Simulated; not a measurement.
KNbO₃:
```
CELL_PARAMETERS angstrom
      4.02649     0.00000     0.00000
      0.00000     4.02649     0.00000
      0.00000     0.00000     4.02649
ATOMIC_POSITIONS crystal
  K  0.00000 0.00000 0.00000
  Nb 0.50000 0.50000 0.50000
  O  0.00000 0.50000 0.50000
  O  0.50000 0.00000 0.50000
  O  0.50000 0.50000 0.00000
```

Relaxed with PBE.

Map the electron localisation function on the plane through (0.000, 0.000, 0.000) spanned by u = [1, 0, 0] and v = [0, 1, 1] in lattice vectors, from the unnamed program at the PBE level (PAW).

x is the fraction of u, y of v (the angle between them is 90°; rows are the nearest grid lines); atoms in the plane: K at (0.00, 0.00), Nb at (0.50, 0.50), O at (0.00, 0.50).
```
y \ x   0.000  0.100  0.200  0.250  0.350  0.450  0.550  0.650  0.750  0.800  0.900   1.00
------  -----  -----  -----  -----  -----  -----  -----  -----  -----  -----  -----  -----
1.00    0.509  0.814  0.854  0.703  0.043  0.006  0.006  0.043  0.703  0.854  0.814  0.509
0.929   0.817  0.872  0.802  0.515  0.021  0.012  0.012  0.021  0.515  0.802  0.872  0.817
0.857   0.847  0.791  0.327  0.076  0.022  0.040  0.040  0.022  0.076  0.327  0.791  0.847
0.786   0.127  0.076  0.024  0.023  0.056  0.074  0.074  0.056  0.023  0.024  0.076  0.127
0.679   0.553  0.458  0.150  0.073  0.074  0.159  0.159  0.074  0.073  0.150  0.458  0.553
0.607   0.824  0.810  0.407  0.140  0.490  0.779  0.779  0.490  0.140  0.407  0.810  0.824
0.536   0.440  0.777  0.530  0.207  0.769  0.492  0.492  0.769  0.207  0.530  0.777  0.440
0.464   0.440  0.777  0.530  0.207  0.769  0.492  0.492  0.769  0.207  0.530  0.777  0.440
0.393   0.824  0.810  0.407  0.140  0.490  0.779  0.779  0.490  0.140  0.407  0.810  0.824
0.321   0.553  0.458  0.150  0.073  0.074  0.159  0.159  0.074  0.073  0.150  0.458  0.553
0.214   0.127  0.076  0.024  0.023  0.056  0.074  0.074  0.056  0.023  0.024  0.076  0.127
0.143   0.847  0.791  0.327  0.076  0.022  0.040  0.040  0.022  0.076  0.327  0.791  0.847
0.0714  0.817  0.872  0.802  0.515  0.021  0.012  0.012  0.021  0.515  0.802  0.872  0.817
0.000   0.509  0.814  0.854  0.703  0.043  0.006  0.006  0.043  0.703  0.854  0.814  0.509
```

The density is the valence pseudo-density with augmentation charge, so density and ELF within about 1 Å of a nucleus are not all-electron values.

Space group Pm-3m (cubic perovskite). This is a known high-temperature phase of the composition, computed here at zero pressure and temperature. The PBE relaxation kept the symmetry of its start. At this level the phase is dynamically unstable (imaginary phonons). No spin polarisation was allowed.

Potentials: the later of the program's two PAW sets.
